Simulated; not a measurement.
The slice is one period of a {110} plane through atoms; its size isn't given.

These are PBE (plane waves to 420 eV, PAW, scalar-relativistic) values and carry that method's errors. These are valence fields of a PAW run, semicore shells included where kept as valence: close to a nucleus they are smooth pseudo fields.

```
|@@%#+==-------==+#%@|
|%%#*+===-----===+*#%|
|##*+=============+*#|
|+++===============++|
|====================|
|----=====---=====---|
|------===-:-===-----|
|::::--===---===--:::|
|..:::--=======--:::.|
|...:::--=====--:::..|
|  ..::---===---::.. |
|   ..::-------::..  |
|    ..::-----::..   |
|    ...:::::::...   |
|     ...:::::...    |
|     ...........    |
|      .........     |
|.....   .....   ....|
|......         .....|
|::::...       ...:::|
|--:::...     ...:::-|
|----::..     ..::---|
|===--::..   ..::--==|
|+++=--::.....::--=++|
|##*+=--:.....:--=+*#|
|%%#*+=-:::.:::-=+*#%|
|@@%#+=--:::::--=+#%@|
|@@%#+==--:::--==+#%@|
```
Scale: ten equal steps from -1.54 (start of ' ') to 1.53 (end of '@'), in the order ' .:-=+*#%@'. Values: log₁₀ of the valence density in e/Å³. The map has 20 points along u (one character each, u = 0 at the left) and 28 along v (v = 0 in the bottom row). The scale is logarithmic, as a density can span decades between atoms and voids.

```
|xxx467887656788764xx|
|xx35789987678998753x|
|34578999876789998754|
|56678999854589998766|
|667899985xxx58999876|
|66789986xxxxx6899876|
|55678874xxxxx4788765|
|33456653xxxxx3566543|
|122345542xxx24554322|
|00123445444445443210|
|00012345666665432100|
|00001245666665421000|
|00001134555554311000|
|00000112344432110000|
|00000011222221100000|
|00000000111110000000|
|00000000000000000000|
|00000000000000000000|
|11110000000000000111|
|33221000000000001223|
|55432100000000012345|
|65554310000000134555|
|66655421000001245566|
|55665432100012345665|
|34555543210123455554|
|xx35655432123455653x|
|xxx456654323456654xx|
|xxx366776545677663xx|
```
Scale: ten equal steps from 0.01 (start of '0') to 0.91 (end of '9'), in the order '0123456789'. Values: electron localisation function (ELF). The map has 20 points along u (one character each, u = 0 at the left) and 28 along v (v = 0 in the bottom row). Points within 0.4 Å of a nucleus are blanked (x), as the pseudised field means little there.

Problem. Which relaxed crystal do these maps come from?
A. hypothetical PbTe (zinc blende)
B. BAs (zinc blende)
C. GaN (zinc blende)

Solution. B, BAs (zinc blende). Atoms on the slice: As at (0.00, 0.00); B at (0.50, 0.75)

All were relaxed with their symmetry unable to fall. PbTe was placed on the zincblende prototype; in this space group it isn't among the measured cells at hand, so it is a hypothetical phase, unless it forms under other conditions; the measured ambient cells at hand have space group No. 225. Spin-orbit coupling is left out.
